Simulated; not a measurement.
Nb3Au (A15, Cr3Si type)

```cif
data_Au2Nb6
_chemical_formula_sum 'Nb6 Au2'
_space_group_name_H-M_alt 'Pm-3n'
_space_group_IT_number 223
_space_group_name_Hall '-P 4n 2 3'
_cell_length_a 5.23550
_cell_length_b 5.23550
_cell_length_c 5.23550
_cell_angle_alpha 90.000
_cell_angle_beta 90.000
_cell_angle_gamma 90.000
loop_
_atom_site_label
_atom_site_type_symbol
_atom_site_symmetry_multiplicity
_atom_site_Wyckoff_symbol
_atom_site_fract_x
_atom_site_fract_y
_atom_site_fract_z
_atom_site_occupancy
Nb1 Nb 6 c 0.00000 0.50000 0.25000 1
Au1 Au 2 a 0.00000 0.00000 0.00000 1
```

Equation-of-state scan: isotropic scaling of the cell above, V₀ being its volume. Symmetry pins the atoms to their sites.

Computed with PBE (plane waves to 420 eV, PAW, scalar-relativistic). k mesh 9×9×9 (Γ-centred), Fermi-Dirac smearing 0.05 eV. E stands for the smeared free energy. Stress and pressure are positive under compression. Nb3Au is run without spin polarisation. Nb3Au was relaxed with its symmetry unable to fall. Spin-orbit coupling is left out, though Au is heavy. The zero of ΔE is the relaxed starting cell.

Give the computed ΔE (eV/atom) and P (GPa) at V/V₀ = 0.840, 0.947, 0.973, 1.053, 1.080, 1.107, 1.133, 1.160.


| V/V₀ | ΔE (eV/atom) | P (GPa) |
|---|---|---|
| 0.840 | 0.357 | 46.6 |
| 0.947 | 0.032 | 11.3 |
| 0.973 | 0.008 | 5.2 |
| 1.053 | 0.026 | -8.5 |
| 1.080 | 0.057 | -11.8 |
| 1.107 | 0.097 | -14.8 |
| 1.133 | 0.145 | -17.3 |
| 1.160 | 0.200 | -19.5 |

(Under strain, the slope of the energy per volume gives the stress and its curvature an elastic modulus.)
